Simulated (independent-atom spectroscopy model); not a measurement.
Calculated for a thin film: kinematic factor at the mean atomic weight, Rutherford cross section in the laboratory frame with L'Ecuyer screening, area = atoms × cross section. Energy loss, isotope splitting and nuclear resonances are left out, resolution is ideal, and atoms about as light as the ion give no peak. Conditions: 3 MeV ⁷Li ions, scattering angle 160°.

Question: Which composition gives this spectrum?

```csv
energy (keV),relative intensity
2398,38.7
2470,100.0
```

In this model the signal per atom, relative to the largest, is 0.773 for the peak at 2398, 1.00 for the peak at 2470.

A. Ce₂Sb
B. Ce₂Sb₃
C. CeSb₂
D. Ce₄Sb₃

Answer: A. Assignments: 2398 Sb, 2470 Ce. Intensity over signal per atom gives Sb 38.7/0.773 ≈ 50, Ce 100.0/1.00 ≈ 100, in the ratio 1 : 2.
